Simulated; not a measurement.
Ti$_{2}$NOS:
```yaml
crystal:
  lattice:
    - [3.07942, 0.00000, 0.00000]
    - [-1.53971, 2.66686, 0.00000]
    - [0.00000, 0.00000, 36.00000]
  atoms:
    - { symbol: O, position: [0.00000, 0.00000, 0.43149] }
    - { symbol: Ti, position: [0.33333, 0.66667, 0.45663] }
    - { symbol: N, position: [0.66667, 0.33333, 0.49118] }
    - { symbol: Ti, position: [0.00000, 0.00000, 0.52476] }
    - { symbol: S, position: [0.33333, 0.66667, 0.56851] }
```
The layer is periodic in x and y and isolated along z.

Relaxed with PBE.

Question: All from the unnamed program at the PBE level (PAW), unless another level is named. Give the electronic character.

Answer: metallic.

Question: And the work function?

Answer: 5.64 from the upper, 5.62 eV from the lower vacuum level.

Space group P3m1 (Janus MXene-type). The layer was typed in or built on a layer type; whether it exists free-standing was not checked. The cell was relaxed with PBE under the symmetry of its start; whether a distortion lowers the energy is not shown. The workflow began spin-polarised and lost its moments. The compound may be a true metal, but semilocal functionals without U, or a wrong spin order, can also close a gap.

Potentials: the later of the program's two PAW sets.
